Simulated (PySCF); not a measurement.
# C4H7BO (SMILES CB1CC=CO1): properties at several levels of theory

```tsv
quantity	value	level	conditions
dipole moment	1.03 D	M06-2X/def2-TZVP, PySCF	[1]
dipole moment	0.97 D	PBE/def2-TZVP, PySCF	[1]
highest occupied level	-7.98 eV	M06-2X/def2-TZVP, PySCF	[1]
highest occupied level	-5.64 eV	PBE/def2-TZVP, PySCF	[1]
mean static polarisability	59.5 bohr³	M06-2X/def2-TZVP, PySCF	[1]
mean static polarisability	62.4 bohr³	PBE/def2-TZVP, PySCF	[1]
orbital gap	8.83 eV	M06-2X/def2-TZVP, PySCF	[1]
orbital gap	4.55 eV	PBE/def2-TZVP, PySCF	[1]
```

[1] gas phase, geometry PBE0-D3(BJ)/def2-SVP.

Levels differ between rows, so values are not all on one footing.
